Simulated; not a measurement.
ZrO$_{2}$ (Pnma), relaxed with r²SCAN (plane waves, PAW): a = 10.4030 Å, b = 3.4865 Å, c = 3.7718 Å, α = 90.00°, β = 90.00°, γ = 90.00°.

- gap (eV): 4.02
- ΔH_f (eV/atom): -3.69

### Question
The same phase is relaxed and computed with LDA in the same code. What are the cell and these values now?

### Answer
a = 10.206 Å, b = 3.427 Å, c = 3.766 Å, α = β = γ = 90.00°.

- gap (eV) = 3.39
- ΔH_f (eV/atom) = -3.60

Not the usual ambient phase: ZrO2, Pnma (Zr on 4c, O on 4c, O on 4c). All cells were relaxed under the symmetry of their starts (and spin orders); stability against distortions was not tested throughout. Rows with no word on spin ran without spin polarisation. Scalar-relativistic: spin–orbit coupling is off unless named, which matters more the heavier the elements.

Potentials: the later of the program's two PAW sets.

The program is a plane-wave DFT code.

Formation energies count from the lowest solids of the elements computed at the same level, not from gases.
